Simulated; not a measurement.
Values for one crystal, relaxed and computed with DFT-r²SCAN with PAW potentials; other levels are named.

| Quantity | Value |
|---|---|
| Volume per atom | 12.06 Å³ |
| Electronic character | metallic (no gap) |
| Hill bulk and shear moduli | 206 and 86.8 GPa |
| Bulk modulus (Birch–Murnaghan fit) | 203 GPa |
| Formation energy from the elements (no fitted shifts) | -0.74 eV/atom |
| Elastic constants (relaxed ions, GPa) | C11 = 271, C12 = 208, C13 = 96.6, C33 = 523, C44 = 155 |
| Pressure derivative B′ | 3.9 |

Question: Which of these materials gives this?
(A) Ti6Ge2B, P-62m (Ti on 3f, Ti on 3g, Ge on 2c, B on 1b)
(B) TiC, P6_3/mmc (Ti on 2c, C on 2d)
(C) Ti6O, P-31c (Ti on 12i, O on 2d)
(D) Ti3Se4, P6_3/m (Ti on 6h, Se on 6h, Se on 2c)

Answer: B, TiC, P6_3/mmc (Ti on 2c, C on 2d)

The start of the workflow was typed in or built on a structure type; neither database checked (COD, Materials Project) lists it. It is not the phase usual at ambient conditions (space group No. 225). The cell was relaxed with r²SCAN under the symmetry of its start; whether a distortion lowers the energy is not shown. The run is not spin-polarised. The volume moved by -16 % from the start of the relaxation. As this level gives no gap, shear constants depend on the k-mesh and smearing (Fermi–Dirac, 0.1 eV here). The references are the lowest solids computed at this level, not always the standard phases.

Potentials: the earlier of the program's two PAW sets. The files were generated under PBE; for other functionals the program regenerates the frozen cores, and for LDA and PBEsol the local potential too.
